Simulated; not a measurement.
A starting guess for Ge2Rh:

```
CELL_PARAMETERS angstrom
      0.00000     4.07049     4.21002
      2.36338     0.00000     4.21002
      2.36338     4.07049     0.00000
ATOMIC_POSITIONS crystal
  Ge 0.66350 0.33650 0.66350
  Ge 0.33650 0.66350 0.33650
  Ge 0.58650 0.91350 0.58650
  Ge 0.91350 0.58650 0.91350
  Rh 0.00000 0.00000 0.00000
  Rh 0.25000 0.25000 0.25000
```

Task: What pressure and largest force component does PBE in a plane-wave PAW code find here?

Result: 32.3 GPa and 0.37 eV/Å.

Task: Cell and atoms are relaxed under the start's symmetry. What changes?

Result: The volume grows by 17.7 % and the energy changes by -290 meV/atom; space group Fddd. Structure at the end of this first relaxation, on a coarse k-mesh:
```
CELL_PARAMETERS angstrom
      0.00000     4.09898     4.93327
      2.35793     0.00000     4.93327
      2.35793     4.09898     0.00000
ATOMIC_POSITIONS crystal
  Ge 0.66968 0.33032 0.66968
  Ge 0.33032 0.66968 0.33032
  Ge 0.58032 0.91968 0.58032
  Ge 0.91968 0.58032 0.91968
  Rh 0.00000 0.00000 0.00000
  Rh 0.25000 0.25000 0.25000
```

A made-up cell: these elements were put on the sites of a structure type; neither database checked (COD, Materials Project) lists it. Whether it is the stable phase at ambient conditions was not checked. The PBE relaxation kept the symmetry of its start; whether a distortion lowers the energy is not shown. The run is not spin-polarised.

Potentials: the later of the program's two PAW sets.
